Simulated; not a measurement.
**NaB4: balancing the decomposition**

All numbers below come from DFT PBE, scalar-relativistic, plane waves, PAW. Settings: cutoff 420 eV, Γ-centred meshes spaced at most about 0.3 Å⁻¹, and about 0.25 Å⁻¹ or finer for metals (2π included), Gaussian smearing. No spin polarisation.

Formation energies are uncorrected and refer to the elements' standard structures at the same level.

All energies are static (0 K, no zero-point motion).

A trial structure of NaB4 (reached from: NaGa4 type (I4/mmm); relaxed: space group I4/mmm (No. 139), a = 3.073 Å, c = 8.124 Å) has a formation energy of 0.333 eV/atom. It holds B–B bonds in all directions (shortest 1.87 Å). At its composition the lowest mixture among the elements and 3 reference phases computed alike (others may be missing) consists of these:

| phase | source | ΔE_f (eV/atom) |
| --- | --- | --- |
| Na (solid) | element | -0.001 |
| Na3B20 (Cmmm) | Materials Project | -0.060 |

The lowest database cell of Na (-0.001) lies slightly below the reference, hence the non-zero entry.

Question: Write the balanced decomposition and find its energy per atom, per formula unit and per mole of formula units.

Answer: Balancing Na and B gives 5 NaB4 → 2 Na + Na3B20. The left side holds 25 atoms, and the products take 2/25 (Na) and 23/25 (Na3B20) of them. The mixture therefore lies at 2/25 × (-0.001) + 23/25 × (-0.060) = -0.055 eV/atom. The reaction energy is -0.055 − (0.333) = -0.388 eV/atom. Times 5 atoms that is -1.940 eV per NaB4, and times 96.485 it is -187 kJ per mole of NaB4. Decomposition is downhill, so the trial structure is unstable against this mixture.
